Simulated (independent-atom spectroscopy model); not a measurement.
# X-ray reflectivity of Au / Si

Calculated: specular X-ray reflectivity by Parratt recursion with Névot-Croce roughness and Henke factors; no beam divergence or background; θ is the grazing angle of incidence, not 2θ. Photon energy 10000 eV; layers from the top.

```
layer  density (g/cm³)  thickness (nm)  roughness of its top (nm)
   Au            19.08            54.3                       0.77
   Si             2.33       substrate                       0.79
```

(θ (°), log₁₀ R): (0.060, -0.01), (0.070, -0.01), (0.080, -0.01), (0.090, -0.01), (0.100, -0.02), (0.110, -0.02), (0.120, -0.02), (0.130, -0.02), (0.140, -0.02), (0.150, -0.03), (0.160, -0.03), (0.170, -0.03), (0.180, -0.03), (0.190, -0.03), (0.200, -0.04), (0.210, -0.04), (0.220, -0.04), (0.230, -0.04), (0.240, -0.05), (0.250, -0.05), (0.260, -0.05), (0.270, -0.05), (0.280, -0.06), (0.290, -0.06), (0.300, -0.06), (0.310, -0.07), (0.320, -0.07), (0.330, -0.08), (0.340, -0.08), (0.350, -0.09), (0.360, -0.10), (0.370, -0.11), (0.380, -0.12), (0.390, -0.13), (0.400, -0.15), (0.410, -0.17), (0.420, -0.21), (0.430, -0.26), (0.440, -0.35), (0.450, -0.48), (0.460, -0.60), (0.470, -0.71), (0.480, -0.84), (0.490, -0.90), (0.500, -0.97), (0.510, -1.13), (0.520, -1.15), (0.530, -1.15), (0.540, -1.30), (0.550, -1.44)

The reflectivity stays below one half from 0.44° on. Away from its ends the grid shows no minima deeper than 0.02 in log₁₀ R, and log₁₀ R is -1.4 at 0.55°.
